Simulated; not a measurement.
ScN$_{4}$Si$_{2}$:
```xyz
7
Lattice="2.9868 0.0000 0.0000 -1.4934 2.5867 0.0000 0.0000 0.0000 40.0000" Properties=species:S:1:pos:R:3 pbc="T T F"
N      0.0000     1.7244    16.4684
Si     1.4934     0.8622    16.9635
N      1.4934     0.8622    18.7203
Sc     0.0000     0.0000    20.0000
N      0.0000     1.7244    21.2797
Si     0.0000     1.7244    23.0365
N      1.4934     0.8622    23.5316
```
The layer is periodic in x and y and isolated along z.

Relaxed with PBE.

Problem. All from DFT-PBE with PAW potentials, unless another level is named. Give the electronic character.

Solution. metallic.

Problem. What about the work function?

Solution. 6.94 eV.

Space group P-3m1 (MA2Z4 (octahedral core, outer Z over the far inner Z)-type). The layer was typed in or built on a layer type; whether it exists free-standing was not checked. The PBE relaxation kept the symmetry of its start; whether a distortion lowers the energy is not shown. The workflow began spin-polarised and lost its moments.

Potentials: the earlier of the program's two PAW sets.
